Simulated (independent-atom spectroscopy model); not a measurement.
Calculated for a thin film: kinematic factor at the mean atomic weight, Rutherford cross section in the laboratory frame with L'Ecuyer screening, area = atoms × cross section. Energy loss, isotope splitting and nuclear resonances are left out, resolution is ideal, and atoms about as light as the ion give no peak. Conditions: 2.3 MeV ⁴He ions, scattering angle 170°.

Question: Every element of the compound shows at least one peak. Which elements are present, and in what ratio?

```
energy (keV)  relative intensity
         581                 8.8
        1614               100.0
        1756                55.4
```

In this model the signal per atom, relative to the largest, is 0.0396 for the peak at 581, 0.602 for the peak at 1614, 1.00 for the peak at 1756.

Answer: Sc₃CoC₄. Assignments: 581 C, 1614 Sc, 1756 Co. Intensity over signal per atom gives C 8.8/0.0396 ≈ 220, Sc 100.0/0.602 ≈ 170, Co 55.4/1.00 ≈ 55, in the ratio 4 : 3 : 1.
